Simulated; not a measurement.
An unnamed-code run. Input:

Unnamed-code input:
```yaml
crystal:
  lattice:
    - [2.0134723794, 1.1624788202, 10.1929042453]
    - [-2.0134723794, 1.1624788202, 10.1929042453]
    - [0.0, -2.3249576405, 10.1929042453]
  atoms:
    - { symbol: Se, position: [0.9988756827, 0.9988756827, 0.9988756827] }
    - { symbol: Bi, position: [0.3951181363, 0.3951181363, 0.3951181363] }
    - { symbol: Bi, position: [0.6010276351, 0.6010276351, 0.6010276351] }
    - { symbol: Se, position: [0.7871746125, 0.7871746125, 0.7871746125] }
    - { symbol: Se, position: [0.2139322728, 0.2139322728, 0.2139322728] }
    - { symbol: H, position: [0.8382036607, 0.8382036607, 0.8382036607] }
kpoints:
  mp_grid: { grid: [12, 12, 12] }
basis: { xc_grid: 2 }
hamiltonian:
  xc: lda
  pseudopotentials: { kind: paw }
scf:
  occupations: { method: gaussian, width: 0.05 }
relax:
  f_tol: 0.002
  max_steps: 60
  cell: { stress_tol: 0.008 }
output: { eigenvalues: true }
```

Output (shortened):

```
Relaxation: its limit of steps is 60 (relax.max_steps)
basis.fft_grid_basis auto: the FFT boxes are laid along the combinations [[1, 0, -1], [0, 1, -1], [0, 0, 1]] of the cell's own vectors, 4.027, 4.027 and 10.455 …
Pseudopotentials: kind: paw
Pseudopotential: Se, paw, valence charge 16
Pseudopotential: Bi, paw, valence charge 15
Pseudopotential: H, paw, valence charge 1
Functional definition: SPW92
Crystal: 6 atoms, lattice volume = 143.146 Å³
Basis set: ecut = 420 eV, 2801 PW (Γ), FFT grids on a1−a3, a2−a3, a3, exchange–correlation on 54×54×144 points (8 copies of the dense FFT grid, shifted against one another)
Bands: 48, of which v1, the nominal top of the filled ones, is band 40 counted from 1 (39 counted from 0)
Symmetry: 6 space group operations
Space group: R3m (ITA 160), of the structure as read, at distance tolerance 5.2e-5 Å
k-points: 189 of 1728 (time reversal used)
PAW frozen core: Se, regenerated for the run's functional, and the local potential with it
PAW frozen core: Bi, regenerated for the run's functional, and the local potential with it
Initial wavefunctions: pseudopotential atomic-orbital guess
Eigensolver: davidson
Functional: x = slater, c = lda
all-band conjugate gradients solve this SCF's bands
SCF 1 converged in 8 iterations: F = -40337.797342 eV  dr2 = 2.01e-8
relax step   1: F+E_penalty+E_count = -40337.79734198 eV  Δ(F+E_penalty+E_count) = +0.000e0 eV  max|allowed force component| = 1.882e-2 eV/Å  Δτ_max = 0.0000 Å  P = +0.038 GPa  Ω = 143.146 Å³  (8 SCF iters, dr2 threshold 1.00e-7 eV, accepted)
density extrapolation: transplant  |δρ|_rms = 2.077e-2 e/Å³  SAD shift = 5.484e-2 e/Å³
Crystal: 6 atoms, lattice volume = 142.961 Å³
Initial density: handed on by an earlier stage of this run
Initial wavefunctions: those handed on with the density
SCF 2 converged in 5 iterations: F = -40337.798039 eV  dr2 = 8.81e-8
relax step   2: F+E_penalty+E_count = -40337.79803862 eV  Δ(F+E_penalty+E_count) = -6.966e-4 eV  max|allowed force component| = 2.424e-2 eV/Å  Δτ_max = 0.0134 Å  P = -0.120 GPa  Ω = 142.961 Å³  energy of the carried Pulay correction = +4.537e-5 eV  (5 SCF …
density extrapolation: transplant  |δρ|_rms = 2.077e-2 e/Å³  SAD shift = 3.163e-2 e/Å³
Crystal: 6 atoms, lattice volume = 142.894 Å³
SCF 3 converged in 6 iterations: F = -40337.798340 eV  dr2 = 8.52e-9
relax step   3: F+E_penalty+E_count = -40337.79834000 eV  Δ(F+E_penalty+E_count) = -3.014e-4 eV  max|allowed force component| = 4.854e-3 eV/Å  Δτ_max = 0.0085 Å  P = -0.010 GPa  Ω = 142.894 Å³  energy of the carried Pulay correction = +6.183e-5 eV  (6 SCF …
density extrapolation: transplant  |δρ|_rms = 2.078e-2 e/Å³  SAD shift = 2.126e-3 e/Å³
Crystal: 6 atoms, lattice volume = 142.877 Å³
SCF 4 converged in 5 iterations: F = -40337.798347 eV  dr2 = 3.07e-10
relax step   4: F+E_penalty+E_count = -40337.79834675 eV  Δ(F+E_penalty+E_count) = -6.747e-6 eV  max|allowed force component| = 1.348e-3 eV/Å  Δτ_max = 0.0007 Å  P = +0.001 GPa  Ω = 142.877 Å³  energy of the carried Pulay correction = +6.593e-5 eV  (5 SCF …
Crystal: 6 atoms, lattice volume = 142.877 Å³
Initial wavefunctions: pseudopotential atomic-orbital guess (no wavefunctions were taken with the density)
SCF 5 converged in 7 iterations: F = -40337.798272 eV  dr2 = 8.42e-14
relax step   5: F+E_penalty+E_count = -40337.79827160 eV  Δ(F+E_penalty+E_count) = +7.515e-5 eV  max|allowed force component| = 1.288e-3 eV/Å  Δτ_max = 0.0000 Å  P = +0.001 GPa  Ω = 142.877 Å³  stress off target by 1.89e-3 GPa  SCF on the basis re-selected at …
SCF converged after 7 iterations
Free energy (F): -40337.798272 eV
Harris-Foulkes:  -40337.798272 eV  (|F-HF|=7.28e-12)
Internal energy: -40337.795854 eV  (E = F + TS)
E sigma→0 (E₀):  -40337.797063 eV
Entropy (-TS):   -0.002417 eV (-0.403 meV/atom)
Fermi energy:    9.488302 eV
--- Per-component energies (eV) ---
  E_band       = -1362.581294
  E_kinetic    = 975.146502
  E_local      = -10463.904300  (includes V_loc(G=0)·N_el)
  E_nonlocal   = -634.871953
  E_hartree    = 4648.581182
  E_xc         = -622.285015
  E_vxc        = -598.118173  (∫ρ·V_xc dr)
  E_paw        = -26186.175194  (= ΣΔE_a)
  E_vpaw       = 62.008152  (= ΣTr[D̂ρ^β])
  E_aug_tail   = -0.003883  (compensation charges beyond the density's cutoff)
  E_ewald      = -8060.925511
  E_core_change = 6.642317  (= ΣΔE_core)
  E_smearing   = -0.002417  (= −TS)
  E_closure    =  0.000000  (closes the sum)
  Σ components = -40337.798272   (vs F -40337.798272, Δ=0.00e0)
--- Forces (eV/Å), atoms counted from 1 ---
  atom   1  Se     0.00000000     0.00000000     0.00006195
  atom   2  Bi     0.00000000     0.00000000    -0.00000808
  atom   3  Bi     0.00000000     0.00000000     0.00066001
  atom   4  Se     0.00000000     0.00000000     0.00118910
  atom   5  Se     0.00000000     0.00000000    -0.00061492
  atom   6  H      0.00000000     0.00000000    -0.00128810
  max |Σ_I F_I| component: 2.96e-8 eV/Å
--- Stress (GPa, compression-positive) ---
        0.001888       0.000000       0.000000
        0.000000       0.001888       0.000000
        0.000000       0.000000      -0.000696
  P = ⅓ Tr σ = 0.0010 GPa (0.010 kbar)
  The stress holds the Pulay correction. Without it, at fixed plane waves, as pw.x and ABINIT print it: P = -0.0383 GPa
  The stress includes an estimate of the error left by incomplete SCF convergence (largest component  0.0000 GPa; it does not cover the PAW one-centre terms).
--- Band table (eV; the first three rows and the last of 189) ---
  k-point 0: bands = ["-39.0147", "-38.9684", "-38.9684", "-38.8613", "-38.8613", "-38.7659", "-38.7545", "-38.7545", "-38.7269", "-38.7269", "-38.7211", "-38.7211", "-38.7180", "-38.7138", "-38.7138", "-14.0955", "-14.0779", "-14.0779", "-14.0569", …
  k-point 1: bands = ["-39.0147", "-38.9684", "-38.9684", "-38.8613", "-38.8613", "-38.7659", "-38.7545", "-38.7545", "-38.7269", "-38.7269", "-38.7211", "-38.7211", "-38.7179", "-38.7138", "-38.7138", "-14.0942", "-14.0797", "-14.0775", "-14.0572", …
  k-point 2: bands = ["-39.0147", "-38.9684", "-38.9684", "-38.8613", "-38.8613", "-38.7658", "-38.7546", "-38.7545", "-38.7269", "-38.7268", "-38.7211", "-38.7211", "-38.7179", "-38.7138", "-38.7137", "-14.0914", "-14.0844", "-14.0770", "-14.0578", …
  k-point 188: bands = ["-39.0147", "-38.9684", "-38.9684", "-38.8613", "-38.8613", "-38.7659", "-38.7545", "-38.7545", "-38.7269", "-38.7269", "-38.7211", "-38.7211", "-38.7180", "-38.7138", "-38.7138", "-14.0955", "-14.0779", "-14.0779", "-14.0569", …
  band table: 48 of 48 bands, residual norms ≤ 1.0e-3 eV
--- Relaxed structure (4 steps of the walk, 4 accepted, 1 SCFs on fresh bases) ---
  F+E_penalty+E_count = -40337.79827160 eV   max|allowed force component| = 1.288e-3 eV/Å   (the final SCF, on the basis selected at the relaxed cell)
to start a new deck from the relaxed geometry:
  cell:  # Å, volume = 142.8770 Å³
    - [2.0061170476498544, 1.1582322174697832, 10.248472017912544]
    - [-2.0061170476498544, 1.1582322174697832, 10.248472017912544]
    - [0.0, -2.3164644349898387, 10.248472017906863]
  atoms:
    - { symbol: Se, position: [0.9988179418197475, 0.9988179418197475, 0.998817941819747] }
    - { symbol: Bi, position: [0.39527666026272795, 0.39527666026272795, 0.3952766602627278] }
    - { symbol: Bi, position: [0.60097078501555, 0.60097078501555, 0.6009707850155498] }
    - { symbol: Se, position: [0.787366176227295, 0.787366176227295, 0.7873661762272948] }
    - { symbol: Se, position: [0.21379458657804817, 0.21379458657804817, 0.21379458657804812] }
    - { symbol: H, position: [0.8381058501966321, 0.8381058501966321, 0.8381058501966319] }
```

Cost: around 10 core-minutes (rough) on shared cores.

The start of the workflow was typed in or built on a structure type; neither database checked (COD, Materials Project) lists it. Whether it is the stable phase at ambient conditions was not checked. The LDA relaxation kept the symmetry of its start; its stability against distortions is not shown here. A crystal of weakly bound layers computed without a dispersion correction: the cell and the soft elastic constants depend strongly on that. Scalar-relativistic: spin–orbit coupling is off unless named, which matters more the heavier the elements.

Potentials: the later of the program's two PAW sets.

The unnamed code is a plane-wave DFT program.
